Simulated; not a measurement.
TaAg:
```
CELL_PARAMETERS angstrom
      4.77522     0.00000     0.00000
      0.00000     2.79110     0.00000
      0.00000     0.00000     5.30523
ATOMIC_POSITIONS crystal
  Ag 0.25000 0.00000 0.85314
  Ag 0.75000 0.00000 0.14686
  Ta 0.25000 0.50000 0.35084
  Ta 0.75000 0.50000 0.64916
```

Relaxed with PBE. Special points in fractions of this cell's reciprocal vectors: Γ (0.000, 0.000, 0.000); X (0.500, 0.000, 0.000); S (0.500, 0.500, 0.000); Y (0.000, 0.500, 0.000); Z (0.000, 0.000, 0.500); U (0.500, 0.000, 0.500); R (0.500, 0.500, 0.500); T (0.000, 0.500, 0.500).

### Question
List the band energies nearest the Fermi level at these points for PBE in a plane-wave PAW code.

### Answer
In eV from the Fermi level; about four levels below and three above (degenerate sets whole), none deeper than 8.9 eV; points with the same levels are listed once.

| k | below | above |
|---|---|---|
| Γ | -1.77 -1.42 -1.10 0.00 | 1.81 2.87 3.05 |
| X | -1.77 -1.77 -1.00 -1.00 | 0.12 0.12 2.94 2.94 |
| S | -0.93 -0.93 -0.24 -0.24 | 3.49 3.49 3.99 3.99 |
| Y | -1.99 -1.05 -0.98 -0.02 | 0.22 1.00 2.37 |
| Z | -1.96 -1.72 -1.35 -1.00 | 1.31 3.00 3.29 |
| U | -1.46 -1.46 -0.13 -0.13 | 2.79 2.79 3.36 3.36 |
| R | -0.25 -0.25 -0.15 -0.15 | 0.84 0.84 2.36 2.36 |
| T | -1.18 -1.11 -0.99 -0.26 | 0.29 1.69 1.92 |

Space group Pmma. The start of the workflow was typed in or built on a structure type; neither database checked (COD, Materials Project) lists it. Whether it is the stable phase at ambient conditions was not checked. The PBE relaxation kept the symmetry of its start; whether a distortion lowers the energy is not shown. No spin polarisation was allowed. Its formation energy is positive at this level, so the cell may be metastable or incomplete. Scalar-relativistic: spin–orbit coupling is off unless named, which matters more the heavier the elements.

Potentials: the earlier of the program's two PAW sets.
